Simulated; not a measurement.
Al$_{3}$GaN$_{4}$ in space group P-43m (No. 215; Al on 3c, Ga on 1a, N on 4e), PBEsol (plane waves, PAW), all energies at zero smearing, with the estimated change up to a 700 eV cutoff added, with one set of potentials and settings (totals compare only within such a set). Cell of 8 atoms (3 Al, 1 Ga, 4 N): -6840.597 eV.

```tsv
element	reference phase	E (eV/atom)
Al	Fm-3m, 1 atoms in the cell	-524.5507
Ga	Cmce, 4 atoms in the cell	-3743.2031
N	P2_13, 8 atoms in the cell	-378.4882
```

Formation energy per atom, worked out: (-6840.597 − 3×(-524.5507) − 1×(-3743.2031) − 4×(-378.4882))/8 = -1.224 eV/atom (-118 kJ per mol of atoms), at 0 K, without zero-point energy or fitted corrections.

The workflow started from a Materials Project entry (that database holds measured and hypothetical structures alike); the Crystallography Open Database copy checked does not list it. With Al and Ga taken as one species the cell has the higher symmetry F-43m, so it may be an ordered model of a mixed-site phase. Its standing as an ambient phase is unchecked. The PBEsol relaxation kept the symmetry of its start; of distortions, only those at the zone centre were tested. The references are the lowest solids computed at this level, not always the standard phases (solids in place of the gases).

Potentials: the later of the program's two PAW sets.
